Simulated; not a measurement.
Q: ZnS in space group P3m1 (No. 156; Pearson symbol hP16) is relaxed with DFT-PBE with PAW potentials. What lattice parameters of the conventional cell result?

A: a = 3.847 Å, c = 25.181 Å.

Q: Give the free coordinates with the occupied sites.

A: In one choice of origin and axes:

```tsv
atom	site	symmetry	x	y	z
Zn	1b	3m.	0.3333	0.6667	0.1250
Zn	1a	3m.	0.0000	0.0000	0.0002
Zn	1c	3m.	0.6667	0.3333	0.6249
Zn	1c	3m.	0.6667	0.3333	0.8752
Zn	1a	3m.	0.0000	0.0000	0.7501
Zn	1b	3m.	0.3333	0.6667	0.3751
Zn	1a	3m.	0.0000	0.0000	0.4999
Zn	1c	3m.	0.6667	0.3333	0.2501
S	1c	3m.	0.6667	0.3333	0.3438
S	1c	3m.	0.6667	0.3333	0.9690
S	1b	3m.	0.3333	0.6667	0.2187
S	1a	3m.	0.0000	0.0000	0.5935
S	1a	3m.	0.0000	0.0000	0.0938
S	1a	3m.	0.0000	0.0000	0.8438
S	1b	3m.	0.3333	0.6667	0.4687
S	1c	3m.	0.6667	0.3333	0.7187
```

Q: Is it a metal or does it have a gap at this level?

A: A gap of 2.04 eV, direct.

The workflow started from a Materials Project entry (that database holds measured and hypothetical structures alike); the Crystallography Open Database files this formula in space group No. 156, but the cells were not matched. It is not the phase usual at ambient conditions (space group No. 186, 216). The PBE relaxation kept the symmetry of its start; its stability against distortions is not shown here.

Potentials: the later of the program's two PAW sets.
